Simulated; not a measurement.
## Notes on ThIr₅

```
Ir Th
1.0
     5.41302    0.00000    0.00000
    -2.70651    4.68782    0.00000
     0.00000    0.00000    4.33286
Ir Th
5 1
Direct
  0.50000 0.00000 0.50000
  0.50000 0.50000 0.50000
  0.00000 0.50000 0.50000
  0.33330 0.66670 0.00000
  0.66660 0.33330 0.00000
  0.00000 0.00000 0.00000
```

Level: r2SCAN, no spin polarisation; 500 eV; 7×7×8 Γ-centred mesh; fermi-dirac occupations (width 0.1 eV); the program, fixed geometry.

Is the cell too large or too small?

The pressure is -8.9 GPa (compression positive), so with the atoms held at these fractions the cell would first shrink. The principal stresses -10.9, -10.9, -5.0 GPa differ, so its shape would change too.

Metal or insulator?

It is a metal, with about 7.2 states/eV a cell as the mean within 0.25 eV of the Fermi level, mostly Ir d (81 %).

Is it stable against the elements?

-0.43 eV an atom against the elements' usual phases (free molecules for gases, crystals otherwise, with no correction for O₂ or N₂), so it is bound against them; other compounds may still compete. Relaxing would lower it.

Describe some of the short contacts.

Ir–Ir at 2.67 Å: least valence density 0.47 e/Å³ and ELF 0.37 there. Ir–Th at 3.12 Å: least valence density 0.26 e/Å³ and ELF 0.26 there. Both are smooth PAW fields, read partly inside the augmentation spheres.

Give the Bader charges.

Bader charges in e: Th +2.09, Ir -0.45 to -0.40. In the mean Th gives up most and Ir takes most.

Origin: a database entry at a rescaled volume.

The run behind this (6 atoms in its input) took 94 s of wall time on one thread (processor not recorded). The program was a development build.
